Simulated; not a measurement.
The cell whose phonons are given is a generated cell of CdAu: the first start was made by placing the elements on the sites of a structure type, and the end was not matched to a known phase here, so it may be hypothetical.

Phonons of a relaxed structure of CdAu by density-functional perturbation theory (low response-accuracy setting, no LO–TO term) at Γ and zone-boundary points with q components 0 or ½ of the primitive reciprocal vectors. All values below come from PBEsol (plane waves to 420 eV, PAW, scalar-relativistic). Γ-centred k-mesh 16×16×10, Fermi–Dirac smearing 0.05 eV. The values are rounded to 5 cm⁻¹; in metals and narrow-gap cells they move by 10 % and more with mesh and smearing.

```yaml
crystal:
  lattice:
    - [1.49487, -5.46327, 0.00000]
    - [1.49487, 5.46327, 0.00000]
    - [0.00000, 0.00000, 4.54446]
  atoms:
    - { symbol: Au, position: [0.57854, 0.42146, 0.25000] }
    - { symbol: Au, position: [0.42146, 0.57854, 0.75000] }
    - { symbol: Cd, position: [0.83761, 0.16239, 0.25000] }
    - { symbol: Cd, position: [0.16239, 0.83761, 0.75000] }
```

Space group Cmcm (No. 63).

| q | wavenumbers (cm⁻¹; i marks imaginary) |
|---|---|
| Γ | 0 (×3), 40, 65, 75, 80, 85, 125 (×2), 135, 155 |
| S (½, 0, 0) | 35, 70, 75, 80, 90, 100 (×2), 110 (×2), 120, 145 (×2) |
| Y (½, ½, 0) | 20, 25, 40, 60, 75, 80, 90, 95, 110 (×2), 140, 145 |
| Z (0, 0, ½) | 50 (×4), 75 (×2), 80 (×2), 120 (×2), 145 (×2) |

Q: What do these wavenumbers say about the structure?

A: No instability shows at these points (nothing beyond 15i cm⁻¹, the threshold used here). Other wavevectors were not sampled, so this does not prove stability.

No spin polarisation in the result.
